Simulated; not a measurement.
input.yaml

```yaml
crystal:
  lattice:
    - [0.0, 4.047071501, 4.047071501]
    - [4.047071501, 0.0, 4.047071501]
    - [4.047071501, 4.047071501, 0.0]
  atoms:
    - { symbol: K, position: [0.0, 0.0, 0.0] }
    - { symbol: Cd, position: [0.25, 0.25, 0.25] }
    - { symbol: Cd, position: [0.75, 0.75, 0.75] }
    - { symbol: Cd, position: [0.5, 0.5, 0.5] }
basis:
  ecutwfc: 420
kpoints:
  mp_grid: { grid: [10, 10, 10] }
hamiltonian:
  xc: pbesol
scf:
  occupations: { method: gaussian, width: 0.1 }
output:
  forces: true
  stress: true
  eigenvalues: true
```

Command:
```bash
dft run input.yaml --threads 1 --pin off --max-ram 1331MiB --backend cpu --events-out ev --progress --plain --runs-dir out
```

These are results of an electronic-structure code, DFT PBEsol, scalar-relativistic, plane waves, PAW, not measurements.

Part of what the program printed, abridged:

```
Pseudopotentials: kind: paw
Pseudopotential: K, paw, valence charge 9, recommended cutoff 420 eV (normal)
Pseudopotential: Cd, paw, valence charge 20, recommended cutoff 420 eV (normal)
Functional definition: PBEsol
Crystal: 4 atoms, lattice volume = 132.572 Å³
Basis set: ecut = 420 eV, 2637 PW (Γ), exchange–correlation on 80×80×80 points (8 copies of the dense FFT grid, shifted against one another)
Bands: 42, of which v1, the nominal top of the filled ones, is band 35 counted from 1 (34 counted from 0)
Symmetry: 48 space group operations
Space group: Fm-3m (ITA 225), of the structure as read, at distance tolerance 5.1e-5 Å
k-points: 47 of 1000
Initial density: superposition of atomic densities (neutral atoms: chi_scale 0, normalization atom), corrected by the library's trained network
Initial wavefunctions: pseudopotential atomic-orbital guess
Functional: x = pbesol(κ = 0.804, μ = 0.12345679), c = pbesol(β = 0.046)
SCF iter   1: F=—  HF=-26067.575425 eV  |F-HF|=—  |Δ(HF+E_count)|=         —  Δρ=3.17e-3  dr2=1.08e-2  ethr=1.77e-3  ⟨swp⟩=7.7  Hψ=7740  notcnv=0  defer=4
SCF iter   2: F=—  HF=-26067.573012 eV  |F-HF|=—  |Δ(HF+E_count)|=   2.41e-3  Δρ=1.00e-3  dr2=1.37e-3  ethr=1.57e-5  ⟨swp⟩=2.0  Hψ=3092  notcnv=0  defer=6
SCF iter   3: F=—  HF=-26067.572631 eV  |F-HF|=—  |Δ(HF+E_count)|=   3.81e-4  Δρ=3.49e-4  dr2=1.98e-4  ethr=1.99e-6  ⟨swp⟩=2.2  Hψ=2953  notcnv=0  defer=6
SCF iter   4: F=—  HF=-26067.572587 eV  |F-HF|=—  |Δ(HF+E_count)|=   4.46e-5  Δρ=7.17e-5  dr2=1.31e-5  ethr=2.87e-7  ⟨swp⟩=2.0  Hψ=2932  notcnv=0  defer=6
SCF iter   5: F=—  HF=-26067.572583 eV  |F-HF|=—  |Δ(HF+E_count)|=   3.62e-6  Δρ=1.51e-5  dr2=6.42e-7  ethr=1.90e-8  ⟨swp⟩=2.0  Hψ=2038  notcnv=0  defer=6
SCF iter   6: F=-26067.572583 eV  HF=-26067.572583 eV  |F-HF|=6.97e-9  |Δ(HF+E_count)|=   1.53e-8  Δρ=5.72e-6  dr2=3.45e-8  ethr=1.45e-10  ⟨swp⟩=8.6  Hψ=7665  notcnv=0
SCF 1 converged in 6 iterations: F = -26067.572583 eV  dr2 = 3.45e-8
SCF converged after 6 iterations
Free energy (F): -26067.572583 eV
Harris-Foulkes:  -26067.572583 eV  (|F-HF|=6.97e-9)
Internal energy: -26067.563164 eV  (E = F + TS)
E sigma→0 (E₀):  -26067.567874 eV
Entropy (-TS):   -0.009418 eV (-2.355 meV/atom)
Fermi energy:    7.485334 eV
--- Per-component energies (eV) ---
  E_band       = -1660.747314
  E_kinetic    = 1766.280240
  E_local      = -11907.943946  (includes V_loc(G=0)·N_el)
  E_nonlocal   = 119.313722
  E_hartree    = 5415.672667
  E_xc         = -656.233207
  E_vxc        = -821.846196  (∫ρ·V_xc dr)
  E_paw        = -12802.160554  (= ΣΔE_a)
  E_vpaw       = -1647.905548  (= ΣTr[D̂ρ^β])
  E_aug_tail   = 0.000032  (compensation charges beyond the density's cutoff)
  E_ewald      = -8003.625882
  E_core_change = 1.133764  (= ΣΔE_core)
  E_smearing   = -0.009418  (= −TS)
--- Forces (eV/Å), atoms counted from 1 ---
  atom   1  K      0.00000000     0.00000000     0.00000000
  atom   2  Cd     0.00000000     0.00000000     0.00000000
  atom   3  Cd     0.00000000     0.00000000     0.00000000
  atom   4  Cd     0.00000000     0.00000000     0.00000000
--- Stress (GPa, compression-positive) ---
       -2.923221       0.000000       0.000000
        0.000000      -2.923221       0.000000
        0.000000       0.000000      -2.923221
  P = ⅓ Tr σ = -2.9232 GPa (-29.232 kbar)
--- Band table (eV; the first three rows and the last of 47) ---
  k-point 0: bands = ["-95.0319", "-95.0319", "-94.8866", "-56.1153", "-56.1153", "-56.1153", "-56.1150", "-56.1150", "-56.1150", "-55.9685", "-55.9685", "-55.9685", "-23.3109", "-6.9083", "-6.9083", "-6.9083", "-1.1535", "-1.1535", "-1.0379", "-1.0379", "-1.0379", "-1.0378", "-1.0378", "-1.0378", "-0.8547", "-0.8547", "-0.7472", "-0.7472", "-0.7414", "-0.7414", "-0.7414", "1.6052", "6.9840", "8.6090", "8.6090", "8.6090", "8.6128", "9.7763", "9.7763", "9.7763", "12.0457", "12.0457"]
  k-point 1: bands = ["-95.0319", "-95.0319", "-94.8866", "-56.1153", "-56.1153", "-56.1153", "-56.1150", "-56.1150", "-56.1150", "-55.9685", "-55.9685", "-55.9685", "-23.3109", "-6.9097", "-6.9085", "-6.9085", "-1.1451", "-1.1451", "-1.0669", "-1.0540", "-1.0540", "-1.0242", "-1.0242", "-1.0073", "-0.8625", "-0.8625", "-0.7498", "-0.7498", "-0.7462", "-0.7356", "-0.7356", "1.6813", "6.6734", "8.0689", "8.5485", "8.5485", "8.8811", "9.7863", "9.7863", "10.5989", "11.9179", "11.9179"]
  k-point 2: bands = ["-95.0319", "-95.0319", "-94.8866", "-56.1152", "-56.1152", "-56.1152", "-56.1150", "-56.1150", "-56.1150", "-55.9685", "-55.9685", "-55.9685", "-23.3108", "-6.9133", "-6.9088", "-6.9088", "-1.1212", "-1.1212", "-1.0902", "-1.0711", "-1.0711", "-1.0137", "-1.0137", "-0.9793", "-0.8827", "-0.8827", "-0.7603", "-0.7570", "-0.7570", "-0.7223", "-0.7223", "1.9083", "5.9443", "7.5365", "8.4030", "8.4030", "9.4164", "9.8043", "9.8043", "11.5010", "11.8787", "11.8787"]
  k-point 46: bands = ["-95.0319", "-95.0319", "-94.8866", "-56.1153", "-56.1153", "-56.1152", "-56.1151", "-56.1149", "-56.1149", "-55.9685", "-55.9685", "-55.9685", "-23.3105", "-6.9187", "-6.9151", "-6.9117", "-1.1062", "-1.1028", "-1.0945", "-1.0815", "-1.0379", "-1.0317", "-1.0075", "-0.9583", "-0.9310", "-0.9000", "-0.8081", "-0.7858", "-0.7507", "-0.7184", "-0.6750", "4.2096", "4.2390", "4.6103", "6.4940", "8.6783", "9.9315", "10.3547", "11.6083", "12.0587", "13.3955", "13.5758"]
```

The run converged.

Time and hardware: the PBEsol single point behind this (4 atoms in its input) needed 12 s of wall time on one thread (processor not recorded). The program was a development build.
